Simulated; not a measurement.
Polymorphs of CdHgS₂

All numbers below come from DFT PBE, scalar-relativistic, plane waves, PAW. All cells share a 420 eV cutoff and Γ-centred k meshes spaced at most about 0.3 Å⁻¹ (about 0.25 or finer for metals, 2π included). No spin polarisation.

Energies over the elements count from the elements' standard structures at the same level, with no fitted energy shifts. The references include crystalline Hg.

These are static total energies at zero pressure. The comparison covers the computed candidates alone. These runs have no spin–orbit coupling, which can matter for Hg. Kohn–Sham gaps at this level usually fall short of measured ones. The missing spin–orbit coupling can work the other way here. The reference form of S is held partly by dispersion forces, which this level lacks.

Invented guesses were relaxed alike, and ends that match in structure were merged. ΔE counts from the first row. Coordination counts S atoms around Cd and Hg (those within 1.25 times the shortest such distance or 1.15 times the sum of covalent radii; the shortest distance is added where it is long for a bond). The ends were matched against large subsets of the Crystallography Open Database and the Materials Project, so a missing match doesn't prove that a structure is unreported.

```
#                            reached from  type and space group  atoms  Å³/atom           coordination  ΔE (meV/atom)  gap on mesh (eV)  in databases                                                                                                             checks
1  Cd and Hg ordered on zinc blende sites       P-4m2 (No. 115)      4     26.4             Cd 4, Hg 4              0              0.22      no match  phonons real on a 2×2×1 q mesh, imaginary between its points (to 40i cm⁻¹, which can come from the interpolation)
2     Cd and Hg ordered on wurtzite sites        P3m1 (No. 156)      4     26.5             Cd 4, Hg 4              0              0.19      no match                                                                                                                  -
3    close-packed anion layers stacked AA       P-6m2 (No. 187)      4     27.1             Cd 6, Hg 2            177              0.00      no match                                                                                                                  -
4      perovskite family, infinite layers      P4/mmm (No. 123)      4     22.8  Cd 8 from 3.1 Å, Hg 4            496              0.00      no match                                                                                                                  -
```

The first two are tied within the noise. The first: Space group P-4m2 (No. 115), tetragonal, a = 4.219 Å, c = 5.940 Å. Around Cd lie 4 S at 2.57 Å; Hg is surrounded by 4 S at 2.59 Å; S is surrounded by 2 Cd at 2.57 Å and 2 Hg at 2.59 Å. Its energy over the elements is −0.403 eV/atom. Whether it is stable depends on the other phases of the system, which aren't compared here. An observed structure of this formula, if there is one, may be missing.

```yaml
crystal:
  lattice:
    - [4.21928, 0.00000, 0.00000]
    - [0.00000, 4.21928, 0.00000]
    - [0.00000, 0.00000, 5.94037]
  atoms:
    - { symbol: Cd, position: [0.00000, 0.00000, 0.00000] }
    - { symbol: Hg, position: [0.50000, 0.50000, 0.50000] }
    - { symbol: S, position: [0.50000, 0.00000, 0.24651] }
    - { symbol: S, position: [0.00000, 0.50000, 0.75349] }
```

The second: Space group P3m1 (No. 156), trigonal, a = 4.219 Å, c = 6.868 Å. Around Cd lie 4 S at 2.57–2.58 Å; around Hg lie 4 S at 2.59–2.60 Å; S on its first site has 1 Cd at 2.58 Å and 3 Hg at 2.59 Å; S on its second site is surrounded by 3 Cd at 2.57 Å and 1 Hg at 2.60 Å. Counting S atoms around Cd and Hg, the first and the second both have Cd 4, Hg 4. Shaken at random and relaxed again, row 1 came back. Cells without such a test can be saddle points.
